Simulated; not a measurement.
Starting cell, TaC (rock salt):

```yaml
crystal:
  lattice:
    - [0.00000, 4.46231, 4.46231]
    - [2.23115, 0.00000, 2.23115]
    - [2.23115, 2.23115, 0.00000]
  atoms:
    - { symbol: C, position: [0.00000, 0.00000, 0.00000] }
    - { symbol: C, position: [0.50000, 0.00000, 0.00000] }
    - { symbol: Ta, position: [0.25000, 0.50000, 0.50000] }
    - { symbol: Ta, position: [0.75000, 0.50000, 0.50000] }
```

In each cell atom 3 (Ta, nearest neighbour C at 2.231 Å; its periodic images, 3.2 Å or more away, move with it) moves by s·(-1.000, 0.000, 0.000) (towards the nearest neighbour), the rest being held.

All values below come from r2SCAN (plane waves to 500 eV, PAW, scalar-relativistic). k mesh 7×14×14 (Γ-centred), Fermi-Dirac smearing 0.05 eV. E stands for the smeared free energy. With partly filled bands, energies and forces of such displacements shift with the k mesh and the smearing. Spin-orbit coupling is left out, though Ta is heavy. TaC is run without spin polarisation. TaC was relaxed with its symmetry unable to fall. ΔE is measured from the undisplaced structure.

Successive frames, forces in eV/Å:

| frame | ΔE (eV/cell) | F on C1 | F on C2 | F on Ta3 | F on Ta4 |
|---|---|---|---|---|---|
| s = 0.176 Å | 0.159 | (-0.768, 0.085, 0.085) | (-1.517, -0.055, -0.055) | (2.116, -0.306, -0.306) | (0.170, 0.276, 0.276) |
| s = 0.132 Å | 0.082 | (-0.622, 0.051, 0.051) | (-1.022, -0.038, -0.038) | (1.385, -0.174, -0.174) | (0.260, 0.161, 0.161) |
| s = 0.088 Å | 0.035 | (-0.446, 0.022, 0.022) | (-0.617, -0.021, -0.021) | (0.815, -0.084, -0.084) | (0.247, 0.083, 0.083) |

Question: What are the energy and the forces in the next frame, s = 0.044 Å?

Answer: ΔE (eV/cell) = 0.008.

```csv
atom,Fx,Fy,Fz
C1,-0.243,0.005,0.005
C2,-0.285,-0.006,-0.006
Ta3,0.388,-0.039,-0.039
Ta4,0.140,0.040,0.040
```

(A displaced cell: forces are minus the slopes of the energy, force constants its curvatures, and phonons follow from these.)
